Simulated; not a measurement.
Metals for microwave surfaces, plasmonics and heat sinking

A short materials screen. Surface loss at microwave frequencies, Drude damping in the near infrared and electronic heat conduction all follow from the resistivity and the plasma energy of a metal.

fcc Ag serves as the reference. Frequency 30 GHz, photon energy 1.0 eV, T = 300 K, Lorenz number 2.44×10⁻⁸ WΩ/K². All rows are cubic metals, run without spin polarisation.

Levels of theory: resistivity, plasma energy, N(E_F): LDA, Boltzmann equation with harmonic phonons, 300 K, mean over directions.

The figures follow from the printed values by these rules: R_s = √(πfμ₀ρ) = 6.283 mΩ × √(f ρ); ħγ = ħε₀ω_p²ρ = 0.1345 meV × (ħω_p)² ρ; quality = ω/γ; κ_e = L₀T/ρ = 732/ρ.

| crystal | ρ (μΩ·cm) | ħω_p (eV) | N(E_F) (states/eV/atom) | surface resistance (mΩ) | damping ħγ (meV) | Drude quality | electronic κ (W/(m·K)) |
|---|---|---|---|---|---|---|---|
| bcc Ta | 12 | 9.4 | 1.23 | 120 | 143 | 7.0 | 61 |
| bcc Li | 13 | 6.8 | 0.48 | 120 | 80.9 | 12 | 56 |
| bcc Mo | 5.3 | 9.1 | 0.58 | 79 | 59.0 | 17 | 140 |
| fcc Rh | 4.0 | 10.4 | 1.18 | 69 | 58.2 | 17 | 180 |
| fcc Al | 2.4 | 12.5 | 0.39 | 53 | 50.4 | 20 | 310 |
| bcc W | 5.0 | 8.2 | 0.45 | 77 | 45.2 | 22 | 150 |
| fcc Ca | 17 | 3.5 | 2.09 | 140 | 28.0 | 36 | 43 |
| fcc Ag, reference | 1.6 | 9.4 | 0.26 | 44 | 19.0 | 53 | 460 |
| fcc Cu | 1.6 | 9.3 | 0.29 | 44 | 18.6 | 54 | 460 |

Spin–orbit coupling is left out unless named.

The steps for fcc Cu:

R_s = 6.283 × √(30 × 1.6) = 44 mΩ; ħγ = 0.1345 × 9.3² × 1.6 = 18.6 meV; Drude quality: 1000/18.6 = 54; κ_e = 732/1.6 = 460 W/(m·K).

Ranking by Drude quality, highest first: fcc Cu (54 ± 10) ≈ fcc Ag (53 ± 9.9), fcc Ca (36 ± 6.7), bcc W (22 ± 4.1) ≈ fcc Al (20 ± 3.7) ≈ bcc Mo (17 ± 3.2) ≈ fcc Rh (17 ± 3.2), bcc Li (12 ± 2.3), bcc Ta (7.0 ± 1.3). The ± follows from allowances picked for this note (resistivity 12 %, plasma energy 4 %, 12 % for the model), carried to first order and added in quadrature; ≈ joins neighbours closer than their two ± added in quadrature. On this figure 0 of 8 candidates do clearly better than the reference.

The trade-off between high Drude quality and high plasma energy leaves these rows undominated: fcc Al (20, 12.5); fcc Ag (53, 9.4); fcc Cu (54, 9.3). The reference is on the front.

Resistivity rises with N(E_F) in these rows (rank correlation 0.83 over 9 rows). The usual reason: a high density of slow d states gives more final states to scatter into without carrying much current.

Only phonon scattering is included, so films lose more. Interband absorption, often the larger optical loss, is outside the Drude quality. Resistivities move by up to 12 % from half the mesh. The cells were relaxed with LDA, which makes that of fcc Ca clearly too small; its resistivity here is several times the measured one, so its row and its rank don't describe the real metal. The rows are a sample of cubic metals; oxides, V to Ni (no spin in these runs) and Tl, Pb, Bi were not drawn. Limits of the draw: cubic metals without O, V to Ni, Tl, Pb or Bi. As a rule kept out of such tables: 4f compounds, open-shell compounds run without a Hubbard term, cells found unstable in the tests at hand, cells close to a higher symmetry, and runs set to a pressure or over 12 % in volume from the crystal's fullest run.
